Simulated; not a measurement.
A starting guess for Na2S:

```
CELL_PARAMETERS angstrom
      0.00000     3.27350     3.27350
      3.27350     0.00000     3.27350
      3.27350     3.27350     0.00000
ATOMIC_POSITIONS crystal
  Na 0.25000 0.25000 0.25000
  Na 0.75000 0.75000 0.75000
  S  0.00000 0.00000 0.00000
```

Q: What pressure does the unnamed program at the LDA level (PAW) find here?

A: -2.2 GPa.

Q: Cell and atoms are relaxed under the start's symmetry. What changes?

A: The volume shrinks by 7.3 % and the energy changes by -12 meV/atom; space group Fm-3m. Structure at the end of this first relaxation, on a coarse k-mesh:
```
CELL_PARAMETERS angstrom
      0.00000     3.19182     3.19182
      3.19182     0.00000     3.19182
      3.19182     3.19182     0.00000
ATOMIC_POSITIONS crystal
  Na 0.25000 0.25000 0.25000
  Na 0.75000 0.75000 0.75000
  S  0.00000 0.00000 0.00000
```

The LDA relaxation kept the symmetry of its start.

Potentials: the later of the program's two PAW sets.
